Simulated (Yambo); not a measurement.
BSE-type run in Yambo on CdZnSe2 (space group P3m1, No. 156), at zero momentum.

Quantum ESPRESSO step (PBE, PseudoDojo standard norm-conserving files, scalar-relativistic):
```
&CONTROL
  calculation = 'nscf'
  pseudo_dir = './pseudo'
  outdir = './out'
/
&SYSTEM
  ibrav = 0
  nat = 4
  ntyp = 3
  ecutwfc = 102.0
  ecutrho = 408.0
  occupations = 'fixed'
  force_symmorphic = .true.
  nbnd = 79
/
&ELECTRONS
  conv_thr = 4e-09
  diago_full_acc = .true.
  diago_thr_init = 1e-08
/
ATOMIC_SPECIES
Zn 65.3800 Zn.upf
Se 78.9710 Se.upf
Cd 112.4140 Cd.upf
CELL_PARAMETERS angstrom
  4.124603028098   0.000000000000   0.000000000000
 -2.062301514049   3.572011002859   0.000000000000
  0.000000000000   0.000000000000   6.826640259000
ATOMIC_POSITIONS crystal
Zn   0.000000000000   0.000000000000   0.001207650000
Se   0.666666666667   0.333333333333   0.109124834100
Se   0.000000000000   0.000000000000   0.644270937300
Cd   0.666666666667   0.333333333333   0.493406578600
K_POINTS automatic
6 6 4 0 0 0
```

Yambo input:
```
rim_cut
optics
bse
bss
dipoles
em1s
RandQpts= 1000000
RandGvec= 1 Ry
FFTGvecs= 40 Ry
Chimod= "HARTREE"
BSKmod= "SEX"
BSEmod= "resonant"
BSSmod= "hs"
BSENGexx= 15 Ry
BSENGBlk= 4 Ry
% BSEQptR
 1 | 1 |
%
% BSEBands
 31 | 44 |
%
% BEnRange
 0.0 | 8.1 | eV
%
% BDmRange
 0.15 | 0.15 | eV
%
BEnSteps= 162
% BLongDir
 1.0 | 0.0 | 0.0 |
%
BSHayTrs= -0.02
BSSNEig= 24
WRbsWF
% BndsRnXs
 19 | 75 |
%
NGsBlkXs= 4 Ry
% LongDrXs
 1.0 | 1.0 | 1.0 |
%
```

From the report:

The dimension is k points × valence × conduction bands = 144 × 6 × 8 = 6912.
```
  [SLEPC] Approach                          : Krylov-Schur
  [SLEPC] Number of requested eigenvalues   :  24
  [SLEPC] Number of eigenvalues        [NEV]:  24
   [K] Dimension                                    :   6912
   [K] Bands                                        :   31   44
   [K] Exchange res                                 : yes
   [K] Correlation res                              : yes
   [K] W interaction is bare                        : no
   [K] RL vectors exchange                          :   687
   [K] RL vectors correlation                       :  111
   [W] Matrix size                                  :  111
   [W] Bands                                        :   19   75
   [W] Coulomb Cutoff                               : none
   [W] Hxc Kernel                                   : HARTREE
```

Bands and orbitals come from the standard potentials; the scissor and the G0W0 gaps come from a run at the same geometry on the stringent ones, which hold whole semicore shells in the valence.

Spin-orbit coupling is not included.

Geometry relaxed with PBEsol.

The structure is a Materials Project entry; no match was found in the copy of COD used, and its stability was not checked.
